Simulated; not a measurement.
MgSe:
```cif
data_Mg2Se2
_chemical_formula_sum 'Mg2 Se2'
_space_group_name_H-M_alt 'P 1'
_space_group_IT_number 1
_cell_length_a 4.22035
_cell_length_b 4.22035
_cell_length_c 6.78263
_cell_angle_alpha 90.000
_cell_angle_beta 90.000
_cell_angle_gamma 120.000
loop_
_space_group_symop_operation_xyz
  'x, y, z'
loop_
_atom_site_label
_atom_site_type_symbol
_atom_site_fract_x
_atom_site_fract_y
_atom_site_fract_z
_atom_site_occupancy
Mg1 Mg 0.66667 0.33333 0.49758 1
Mg2 Mg 0.33333 0.66667 0.99758 1
Se1 Se 0.66667 0.33333 0.87742 1
Se2 Se 0.33333 0.66667 0.37742 1
```

Relaxed with PBEsol.

Problem. Decompose the optical modes at the zone centre into irreducible representations, and say which are infrared and Raman allowed.

Solution. Point group 6mm: Γ_opt = A1 + 2B1 + E1 + 2E2. Infrared: A1, E1. Raman: A1, E1, E2.

Problem. Assign frequencies (DFPT, the unnamed program at the PBEsol level (PAW); without the LO–TO term).

Solution. E2 54, B1 160, A1 260, E2 268, E1 273, B1 288 cm⁻¹.

Subscripts of B labels follow the axes of the standard setting.

Space group P6_3mc (wurtzite). The workflow started from a Materials Project entry (that database holds measured and hypothetical structures alike); the Crystallography Open Database copy checked does not list it. COD files the formula under space group No. 225, so this cell is another polymorph or a model. Whether it is the stable phase at ambient conditions was not checked. The PBEsol relaxation kept the symmetry of its start; phonons on a q-mesh show no instability.

Potentials: the later of the program's two PAW sets.
